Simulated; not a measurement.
## How the vibrations of InAg$_{3}$ change with volume

Level of theory: DFT PBEsol, scalar-relativistic, plane waves, PAW. Settings: 420 eV plane-wave cutoff, Γ-centred 10×10×10 mesh, Fermi-Dirac smearing of 0.15 eV. No spin polarisation. Phonons by linear response, acoustic sum rule imposed.

Relaxed structure:
```
In Ag
1.0
     4.14013    0.00000    0.00000
     0.00000    4.14013    0.00000
     0.00000    0.00000    4.14013
In Ag
1 3
Direct
  0.00000 0.00000 0.00000
  0.00000 0.50000 0.50000
  0.50000 0.00000 0.50000
  0.50000 0.50000 0.00000
```

In a metal, frequencies depend on the k mesh and the smearing, soft modes most.

Cells at 0.98 and 1.02 times the equilibrium volume were relaxed in shape and atoms as far as symmetry leaves them free; γ = −d ln ν / d ln V, modes matched by rank.

(1) Give the optical frequencies at Γ (cm⁻¹) at the three volumes and the mode Grüneisen parameters.

(2) What pressures hold the two strained cells, and what bulk modulus follows?

## Answers

(1)
```csv
0.98 V,V,1.02 V,γ,degeneracy
103,97,92,2.92,3
108,103,97,2.71,3
166,157,149,2.73,3
```

(2) 2.22 GPa at 0.98 V and -1.94 GPa at 1.02 V, so B = −dP/d ln V ≈ 104 GPa.

Time and hardware: 6 of the runs behind this took 9.7 s to 5.2 min of wall time each (median 2.9 min), on one thread of Arm Neoverse N1 or Arm Neoverse V1. The hosts were shared with other jobs. The program was a development build.
